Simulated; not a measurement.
The cell whose phonons are given is a generated cell of Ru: the first start was made by placing the elements on the sites of a structure type, and the end was not matched to a known phase here, so it may be hypothetical. Known forms of Ru include space group No. 194.

Phonons of a relaxed structure of Ru by density-functional perturbation theory (low response-accuracy setting, no LO–TO term) at Γ and zone-boundary points with q components 0 or ½ of the primitive reciprocal vectors. The numbers are results of PBE (plane waves to 420 eV, PAW, scalar-relativistic), not measurements. Γ-centred k-mesh 22×22×22, Fermi–Dirac smearing 0.05 eV. The values are rounded to 5 cm⁻¹; in metals and narrow-gap cells they move by 10 % and more with mesh and smearing.

```
CELL_PARAMETERS angstrom
     -1.52659     1.52659     1.52659
      1.52659    -1.52659     1.52659
      1.52659     1.52659    -1.52659
ATOMIC_POSITIONS crystal
  Ru 0.00000 0.00000 0.00000
```

Space group Im-3m (No. 229), bcc (W type).

| q | wavenumbers (cm⁻¹; i marks imaginary) |
|---|---|
| Γ | 0 (×3) |
| N (½, 0, 0) | 255i, 95, 195 |
| H (½, ½, ½) | 145 (×3) |

It is dynamically unstable: imaginary modes at N (½, 0, 0) (255i cm⁻¹).

Following the mode at N (½, 0, 0): The pattern moves Ru by 1.00 (largest amplitude of each element, relative to the largest of all) and lowers the symmetry to Cmcm (No. 63) in a cell of 2 atoms. On relaxation it does not go back: it reaches P6₃/mmc (No. 194), hcp (Mg type), 0.63 eV/atom below the parent; volume -3.3 %.

Space group P6₃/mmc (No. 194); a = 2.7220 Å, b = 2.7220 Å, c = 4.2908 Å, α = 90.00°, β = 90.00°, γ = 120.00°

| atom | site | symmetry | x | y | z |
|---|---|---|---|---|---|
| Ru | 2d | -6m2 | 0.6667 | 0.3333 | 0.2500 |

No spin polarisation in the result.
